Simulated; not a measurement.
The relaxed structure here is a generated cell of P2W: the first start was made by placing the elements on the sites of a structure type, and the end was not matched to a known phase here, so it may be hypothetical.

A relaxed structure of P2W. Space group I4/mmm (No. 139), AFLOW prototype AB2_tI6_139_a_e (C11_b, as in Si2Mo). Level of theory: PBE (plane waves to 420 eV, PAW, scalar-relativistic).

```xyz
3
Lattice="-1.6215 1.6215 3.9392 1.6215 -1.6215 3.9392 1.6215 1.6215 -3.9392" Properties=species:S:1:pos:R:3 pbc="T T T"
W      0.0000     0.0000     0.0000
P      0.0000     0.0000     2.6165
P      0.0000     0.0000     5.2620
```

| Item | Result |
|---|---|
| Volume per atom | 13.81 Å³ |
| Density | 9.85 g/cm³ |
| Band gap | no gap (metallic) |
| Density of states at the Fermi level | about 0.54 states/eV/atom (0.05 eV Fermi–Dirac broadening, 20×20×20 k-mesh) |
| Shortest distances | P–W 2.62 Å; P–P 2.63 Å; W–W 3.24 Å |
| k-mesh | 20×20×20 |

Band energies at high-symmetry points (eV from the Fermi level; labels of this space group; no spin-orbit coupling), from −5 eV up to 1.3 eV:

```json
[
 {"point": "Γ", "energies": "-4.66 -4.66 -3.86 -0.75 -0.19 0.59 0.59"},
 {"point": "X", "energies": "-4.32 -3.23 -0.36"},
 {"point": "P", "energies": "-3.73 -3.73 -2.73"},
 {"point": "N", "energies": "-4.19 -3.89 -1.22 -0.23 0.69"},
 {"point": "M", "energies": "-4.35 -4.07 -3.47 -3.47 -1.61 -1.61 -0.01 0.34 0.80"},
 {"point": "S", "energies": "-4.23 -4.17 -4.13 -1.20 0.73 0.98 1.06"},
 {"point": "S0", "energies": "-4.23 -4.17 -4.13 -1.20 0.73 0.98 1.06"},
 {"point": "R", "energies": "-4.18 -3.71 -0.81 1.20"}
]
```

No spin polarisation in the result.

The run could not lose the symmetry of its start, so the end can be a saddle point.
